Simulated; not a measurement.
Relaxed LiMgBN2 (space group I-4m2):

```
LiMgBN2
1.0
   -1.88481     1.88481     4.42999
    1.88481    -1.88481     4.42999
    1.88481     1.88481    -4.42999
Li Mg B N
1 1 1 2
Direct
  0.25000   0.75000   0.50000
  0.75000   0.25000   0.50000
  0.50000   0.50000   0.00000
  0.65085   0.65085   0.00000
  0.34915   0.34915   0.00000
```

Scan: atom 4 (N, nearest neighbour B at 1.337 Å; its periodic images, 3.8 Å or more away, move with it) is displaced along Cartesian x, direction (1.000, 0.000, 0.000) in Cartesian axes, by s. The other atoms stay.

Level of theory: r2SCAN (plane waves to 500 eV, PAW, scalar-relativistic). k mesh 10×10×10 (Γ-centred), Fermi-Dirac smearing 0.05 eV. F∥ is the force on the atom along that direction. LiMgBN2 was relaxed with its symmetry unable to fall. This structure of LiMgBN2 comes from the Materials Project and wasn't matched to a measured cell, so whether it has been observed is unchecked.

```tsv
s (Å)	F∥ (eV/Å)
-0.130	1.643
-0.104	1.292
-0.078	0.956
-0.052	0.631
-0.026	0.314
0.000	0.000
0.026	-0.314
0.052	-0.631
0.078	-0.956
0.104	-1.292
0.130	-1.643
```

Question: What is the force constant k = d²E/ds² of this move at s = 0?

Answer: 12.0 eV/Å². The forces along the line at the two nearest points give (0.314 − (-0.314)) / (2·0.026) = 12.08 eV/Å²; the next pair corrects for the finite step.

(For displaced atoms, the force is minus the slope of the energy, and its curvature is a force constant, which sets phonon frequencies.)
